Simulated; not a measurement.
LiC6 in space group P6/mmm (No. 191; C on 6j, Li on 1b) at seven volumes, r²SCAN+D4 (plane waves, PAW), shape and atoms relaxed at each. One row is withheld.

| V (Å³/atom) | P (GPa) |
|---|---|
| 7.552 | 8.64 |
| 7.801 | ? |
| 8.050 | 2.42 |
| 8.299 | -0.01 |
| 8.548 | -1.99 |
| 8.797 | -3.64 |
| 9.046 | -4.98 |

**Question.** Fit the shown pressures and predict the withheld one.

**Answer.** P = (3/2)B₀(x^(7/2) − x^(5/2))[1 + (3/4)(B′ − 4)(x − 1)] with x = (V₀/V)^(2/3). Least squares on the six rows gives V₀ = 8.300 Å³/atom, B₀ = 72.1 GPa, B′ = 5.05. At V = 7.801, x = 1.0422 and P = 5.23 GPa. The run itself gave 5.19 GPa.

This is the structure of the known stage-1 lithium–graphite intercalation compound: carbon sheets stacked directly above each other, with Li between them. The starting cell was built by placing Li in graphite, not taken from a measured structure. Symmetry was held in the r²SCAN+D4 relaxation; its stability against distortions is not shown here.

Potentials: the later of the program's two PAW sets.
